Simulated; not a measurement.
In plane-wave PAW PBE, YSi2Ru2 in the tetragonal phase (I4/mmm; Y on 2a, Si on 4e, Ru on 4d) relaxes to a = 4.179 Å, c = 9.592 Å. Against the elements it lies at -0.90 eV/atom, with no fitted shifts.

Electronic character: metallic (no gap).

The first step of the workflow began from a Materials Project structure, measured or hypothetical; the Crystallography Open Database files this formula in space group No. 139, but the cells were not matched. Whether it is the stable phase at ambient conditions was not checked. Symmetry was held in the PBE relaxation; whether a distortion lowers the energy is not shown. The run is not spin-polarised. The references are the lowest solids computed at this level, not always the standard phases. Scalar-relativistic: spin–orbit coupling is off unless named, which matters more the heavier the elements.

Potentials: the earlier of the program's two PAW sets.
